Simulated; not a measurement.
**Calculated with an electronic-structure code: Ag₃BO₃, relaxation**

Input:

```yaml
crystal:
  lattice:
    - [8.419403, 0.0, 0.0]
    - [-4.209702, 7.291421, 0.0]
    - [0.0, 0.0, 3.426765]
  atoms:
    - { symbol: O, position: [0.5695, 0.1593, 0.25] }
    - { symbol: O, position: [0.4102, 0.5695, 0.75] }
    - { symbol: O, position: [0.8407, 0.4102, 0.25] }
    - { symbol: O, position: [0.4305, 0.8407, 0.75] }
    - { symbol: O, position: [0.5898, 0.4305, 0.25] }
    - { symbol: O, position: [0.1593, 0.5898, 0.75] }
    - { symbol: B, position: [0.6667, 0.3333, 0.25] }
    - { symbol: B, position: [0.3334, 0.6667, 0.75] }
    - { symbol: Ag, position: [0.2963, 0.3551, 0.25] }
    - { symbol: Ag, position: [0.9412, 0.2963, 0.75] }
    - { symbol: Ag, position: [0.6449, 0.9412, 0.25] }
    - { symbol: Ag, position: [0.7037, 0.6449, 0.75] }
    - { symbol: Ag, position: [0.0588, 0.7037, 0.25] }
    - { symbol: Ag, position: [0.3551, 0.0588, 0.75] }
  symmetry: { tolerance: 0.0003 }
kpoints:
  mp_grid: { grid: [4, 4, 7], shift: [0, 0, 0] }
magnetization:
  spin_polarized: false
scf:
  occupations: { method: methfessel_paxton, width: 0.0156 }
  lower_state_search: "off"
hamiltonian:
  pseudopotentials: { kind: paw }
  xc: lda
basis:
  ecutwfc: 420
  fft_grid_basis: typed
relax:
  max_steps: 80
  cell: { p_target: 0.0 }
output:
  forces: true
  stress: true
  eigenvalues: true
  bader: true
  populations: true
  elf: true
  write_potential: true
  volumetric_format: npy
  dos:
    e_range: [-12, 8]
    de: 0.05
    projected: { site_lists: { Ag: [Ag], B: [B], O: [O] } }
  write_density: true
checkpoint:
  read: saved_state
```

Launch command:

```bash
dft run input.yaml --threads 2 --pin off --max-ram 3584MiB --backend cpu --events-out ev --progress --plain --runs-dir out
```

Origin of the cell: a known structure type with other elements, at an estimated volume, so it need not be a known compound.

The saved state is a converged single point of the same cell.

Steps («new basis» is an SCF on plane waves selected anew at the same cell):

| step | ΔF (meV/atom) | max force component (eV/Å) | P (GPa) | volume (Å³) | SCF iterations | step was |
| --- | --- | --- | --- | --- | --- | --- |
| 1 | 0.0 | 5.888 | 4.77 | 210.37 | 9 | accepted |
| 2 | -165.1 | 1.790 | 0.41 | 192.77 | 8 | accepted |
| 3 | -231.8 | 0.309 | -0.41 | 178.26 | 9 | accepted |
| 4 | -244.1 | 0.453 | 0.08 | 171.74 | 9 | accepted |
| 5 | -245.9 | 0.135 | 0.16 | 175.35 | 9 | accepted |
| 6 | -246.9 | 0.055 | -0.41 | 175.08 | 9 | accepted |
| 7 | -247.1 | 0.016 | -0.05 | 174.70 | 7 | accepted |
| 8 | -247.1 | 0.020 | 0.07 | 174.61 | 8 | accepted |
| 9 | -247.1 | 0.022 | -0.02 | 174.70 | 8 | accepted |
| 10 | -247.1 | 0.001 | 0.00 | 174.68 | 6 | accepted |
| 11 | -243.5 | 0.002 | -0.50 | 174.68 | 10 | new basis |
| 12 | -244.0 | 0.019 | 0.29 | 173.23 | 7 | accepted |
| 13 | -243.8 | 0.001 | -0.01 | 173.79 | 7 | accepted |
| 14 | -243.6 | 0.001 | -0.02 | 173.79 | 8 | new basis |

Step 1, with forces in eV/Å:

```xyz
14
Lattice="8.419 0.000 0.000 -4.210 7.291 0.000 0.000 0.000 3.427" Properties=species:S:1:pos:R:3:forces:R:3 pbc="T T T" step=1
O     4.124    1.162    0.857   -0.664   -5.888    0.000
O     1.056    4.152    2.570    4.767   -3.519    0.000
O     5.351    2.991    0.857    5.431    2.369    0.000
O     0.085    6.130    2.570    0.664    5.888    0.000
O     3.153    3.139    0.857   -4.767    3.519    0.000
O    -1.142    4.300    2.570   -5.431   -2.369    0.000
B     4.210    2.430    0.857    0.000    0.000    0.000
B     0.000    4.861    2.570    0.000    0.000    0.000
Ag    1.000    2.589    0.857    0.073   -0.406    0.000
Ag    6.677    2.160    2.570    0.388   -0.140    0.000
Ag    1.468    6.863    0.857    0.315    0.266    0.000
Ag    3.210    4.702    2.570   -0.073    0.406    0.000
Ag   -2.467    5.131    0.857   -0.388    0.140    0.000
Ag    2.742    0.429    2.570   -0.315   -0.266    0.000
```

Step 3, with forces in eV/Å:

```xyz
14
Lattice="8.162 0.000 0.000 -4.081 7.068 0.000 0.000 0.000 3.090" Properties=species:S:1:pos:R:3:forces:R:3 pbc="T T T" step=3
O     3.942    1.015    0.773   -0.188   -0.113    0.000
O     1.092    3.921    2.318    0.004   -0.219    0.000
O     5.311    2.906    0.773    0.191   -0.106    0.000
O     0.139    6.053    2.318    0.188    0.113    0.000
O     2.989    3.147    0.773   -0.004    0.219    0.000
O    -1.231    4.162    2.318   -0.191    0.106    0.000
B     4.081    2.356    0.773    0.000    0.000    0.000
B     0.000    4.712    2.318    0.000    0.000    0.000
Ag    0.960    2.243    0.773    0.146   -0.273    0.000
Ag    6.699    1.952    2.318    0.309   -0.010    0.000
Ag    1.659    6.778    0.773    0.164    0.263    0.000
Ag    3.121    4.825    2.318   -0.146    0.273    0.000
Ag   -2.618    5.116    0.773   -0.309    0.010    0.000
Ag    2.422    0.290    2.318   -0.164   -0.263    0.000
```

Step 4, with forces in eV/Å:

```xyz
14
Lattice="8.177 0.000 0.000 -4.088 7.081 0.000 0.000 0.000 2.966" Properties=species:S:1:pos:R:3:forces:R:3 pbc="T T T" step=4
O     3.898    1.015    0.742   -0.064    0.453    0.000
O     1.070    3.883    2.225   -0.424    0.171    0.000
O     5.349    2.868    0.742   -0.360   -0.282    0.000
O     0.191    6.066    2.225    0.064   -0.453    0.000
O     3.019    3.198    0.742    0.424   -0.171    0.000
O    -1.260    4.213    2.225    0.360    0.282    0.000
B     4.088    2.360    0.742    0.000    0.000    0.000
B     0.000    4.721    2.225    0.000    0.000    0.000
Ag    1.060    2.133    0.742    0.067    0.193    0.000
Ag    6.860    1.985    2.225   -0.134    0.155    0.000
Ag    1.711    6.933    0.742   -0.201   -0.039    0.000
Ag    3.028    4.948    2.225   -0.067   -0.193    0.000
Ag   -2.771    5.097    0.742    0.134   -0.155    0.000
Ag    2.377    0.148    2.225    0.201    0.039    0.000
```

Step 6, with forces in eV/Å:

```xyz
14
Lattice="8.159 0.000 0.000 -4.080 7.066 0.000 0.000 0.000 3.037" Properties=species:S:1:pos:R:3:forces:R:3 pbc="T T T" step=6
O     3.835    1.023    0.759    0.009    0.055    0.000
O     1.032    3.833    2.277   -0.043    0.035    0.000
O     5.356    2.810    0.759   -0.052   -0.019    0.000
O     0.244    6.043    2.277   -0.009   -0.055    0.000
O     3.048    3.233    0.759    0.043   -0.035    0.000
O    -1.276    4.256    2.277    0.052    0.019    0.000
B     4.080    2.355    0.759    0.000    0.000    0.000
B     0.000    4.711    2.277    0.000    0.000    0.000
Ag    1.065    2.143    0.759   -0.001    0.007    0.000
Ag    6.836    1.994    2.277   -0.007    0.002    0.000
Ag    1.691    6.917    0.759   -0.005   -0.005    0.000
Ag    3.015    4.923    2.277    0.001   -0.007    0.000
Ag   -2.756    5.072    0.759    0.007   -0.002    0.000
Ag    2.389    0.149    2.277    0.005    0.005    0.000
```

Step 7, with forces in eV/Å:

```xyz
14
Lattice="8.141 0.000 0.000 -4.071 7.051 0.000 0.000 0.000 3.043" Properties=species:S:1:pos:R:3:forces:R:3 pbc="T T T" step=7
O     3.824    1.019    0.761   -0.004    0.016    0.000
O     1.029    3.821    2.283   -0.016    0.004    0.000
O     5.346    2.802    0.761   -0.012   -0.011    0.000
O     0.247    6.031    2.283    0.004   -0.016    0.000
O     3.042    3.229    0.761    0.016   -0.004    0.000
O    -1.276    4.249    2.283    0.012    0.011    0.000
B     4.071    2.350    0.761    0.000    0.000    0.000
B     0.000    4.700    2.283    0.000    0.000    0.000
Ag    1.059    2.137    0.761   -0.003   -0.002    0.000
Ag    6.820    1.986    2.283    0.000   -0.004    0.000
Ag    1.690    6.899    0.761    0.003   -0.002    0.000
Ag    3.011    4.913    2.283    0.003    0.002    0.000
Ag   -2.749    5.064    0.761    0.000    0.004    0.000
Ag    2.381    0.151    2.283   -0.003    0.002    0.000
```

Step 9, with forces in eV/Å:

```xyz
14
Lattice="8.122 0.000 0.000 -4.061 7.034 0.000 0.000 0.000 3.058" Properties=species:S:1:pos:R:3:forces:R:3 pbc="T T T" step=9
O     3.803    1.016    0.764    0.005    0.022    0.000
O     1.022    3.802    2.293   -0.017    0.016    0.000
O     5.341    2.786    0.764   -0.022   -0.007    0.000
O     0.258    6.018    2.293   -0.005   -0.022    0.000
O     3.039    3.233    0.764    0.017   -0.016    0.000
O    -1.280    4.248    2.293    0.022    0.007    0.000
B     4.061    2.345    0.764    0.000    0.000    0.000
B     0.000    4.689    2.293    0.000    0.000    0.000
Ag    1.055    2.129    0.764   -0.002   -0.005    0.000
Ag    6.806    1.978    2.293    0.003   -0.005    0.000
Ag    1.690    6.883    0.764    0.006    0.001    0.000
Ag    3.006    4.905    2.293    0.002    0.005    0.000
Ag   -2.745    5.056    0.764   -0.003    0.005    0.000
Ag    2.371    0.151    2.293   -0.006   -0.001    0.000
```

Step 11, with forces in eV/Å:

```xyz
14
Lattice="8.125 0.000 0.000 -4.063 7.037 0.000 0.000 0.000 3.055" Properties=species:S:1:pos:R:3:forces:R:3 pbc="T T T" step=11
O     3.806    1.017    0.764    0.000    0.002    0.000
O     1.023    3.804    2.291   -0.001    0.001    0.000
O     5.342    2.788    0.764   -0.002   -0.001    0.000
O     0.257    6.020    2.291    0.000   -0.002    0.000
O     3.040    3.232    0.764    0.001   -0.001    0.000
O    -1.279    4.249    2.291    0.002    0.001    0.000
B     4.063    2.346    0.764    0.000    0.000    0.000
B     0.000    4.691    2.291    0.000    0.000    0.000
Ag    1.055    2.130    0.764    0.000    0.001    0.000
Ag    6.809    1.979    2.291   -0.001    0.001    0.000
Ag    1.691    6.886    0.764   -0.001    0.000    0.000
Ag    3.007    4.907    2.291    0.000   -0.001    0.000
Ag   -2.746    5.058    0.764    0.001   -0.001    0.000
Ag    2.372    0.151    2.291    0.001    0.000    0.000
```

Step 14, with forces in eV/Å:

```xyz
14
Lattice="8.124 0.000 0.000 -4.062 7.036 0.000 0.000 0.000 3.041" Properties=species:S:1:pos:R:3:forces:R:3 pbc="T T T" step=14
O     3.810    1.016    0.760    0.000    0.000    0.000
O     1.025    3.808    2.280    0.000    0.000    0.000
O     5.339    2.791    0.760    0.000    0.000    0.000
O     0.252    6.019    2.280    0.000    0.000    0.000
O     3.037    3.228    0.760    0.000    0.000    0.000
O    -1.277    4.244    2.280    0.000    0.000    0.000
B     4.062    2.345    0.760    0.000    0.000    0.000
B     0.000    4.690    2.280    0.000    0.000    0.000
Ag    1.056    2.128    0.760    0.001    0.001    0.000
Ag    6.809    1.978    2.280    0.000    0.001    0.000
Ag    1.691    6.886    0.760   -0.001    0.000    0.000
Ag    3.006    4.908    2.280   -0.001   -0.001    0.000
Ag   -2.747    5.057    0.760    0.000   -0.001    0.000
Ag    2.371    0.150    2.280    0.001    0.000    0.000
```

- Free energy lowered by: 243.6 meV/atom
- Volume change: -17.39 %
- Final pressure: -0.02 GPa
- Relaxation steps listed: 14
- Formation energy (elements under the same functional, gases as molecules, uncorrected): -0.892 eV/atom
- Gap on the mesh: none (metal)

Caveats: no spin, though holes on the anions or broken bonds may carry moments; the given cell is far from equilibrium, with atoms too close or a volume far off; the relaxation held the start's symmetry, so the end may be a saddle point.

The run took 3.9 min on 2 threads of Arm Neoverse V1 (shared host), peak memory 0.65 GiB, from a saved density.
